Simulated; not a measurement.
# SrMg: course of a relaxation

Level of theory: DFT PBEsol, scalar-relativistic, plane waves, PAW. (420 eV cutoff, 10×10×10 k-mesh, Gaussian smearing of 0.10 eV, no spin polarisation)

What was changed: biaxial strain in the a-b plane, c and atoms relaxed: +2.0 %.

Input:

```yaml
crystal:
  lattice:
    - [4.2113181458, 0.0, 0.0]
    - [0.0, 4.2113181458, 0.0]
    - [0.0, 0.0, 4.0791983608]
  atoms:
    - { symbol: Sr, position: [0.5, 0.5, 0.5] }
    - { symbol: Mg, position: [0.0, 0.0, 0.0] }
basis:
  ecutwfc: 420
kpoints:
  mp_grid: { grid: [10, 10, 10] }
hamiltonian:
  xc: pbesol
scf:
  occupations: { method: gaussian, width: 0.1 }
output:
  forces: true
  stress: true
  eigenvalues: true
relax:
  adjacent_minimum: "off"
  f_tol: 0.008
  max_steps: 40
  cell: { stress_tol: 0.05, fix: [a, b, gamma] }
```

F is the free energy. Steps run on the plane waves of an earlier cell, but the last one, and at times one on the way, on a freshly chosen basis, so a repeated geometry can differ a little in energy. The held parts of the cell keep their stress, so P needn't end at zero.

Steps:

```csv
step,F − F(1) (eV),largest force component (eV/Å),V (Å³/atom),P (GPa)
1,0.0000,0.000,36.173,-0.51
2,-0.0001,0.000,36.116,-0.48
3,-0.0001,0.000,36.015,-0.43
4,-0.0001,0.000,36.015,-0.43
```

Relaxed structure:

```cif
data_structure
_symmetry_space_group_name_H-M 'P 1'
_symmetry_Int_Tables_number 1
_cell_length_a 4.2113
_cell_length_b 4.2113
_cell_length_c 4.0614
_cell_angle_alpha 90.000
_cell_angle_beta 90.000
_cell_angle_gamma 90.000
_cell_volume 72.03
loop_
_atom_site_label
_atom_site_type_symbol
_atom_site_fract_x
_atom_site_fract_y
_atom_site_fract_z
_atom_site_occupancy
Sr1 Sr 0.50000 0.50000 0.50000 1
Mg1 Mg 0.00000 0.00000 0.00000 1
```

It takes space group P4/mmm (No. 123, tetragonal). The conventional cell has a = 4.211 Å, b = 4.211 Å, c = 4.061 Å, α = 90.00°, β = 90.00°, γ = 90.00°. Sr (site symmetry 4/mmm) is surrounded by 8 Mg at 3.60 Å and 2 Sr at 4.06 Å. Mg (site symmetry 4/mmm) has 8 Sr at 3.60 Å and 2 Mg at 4.06 Å as nearest neighbours.

The run converged. The run took roughly 17 core-seconds.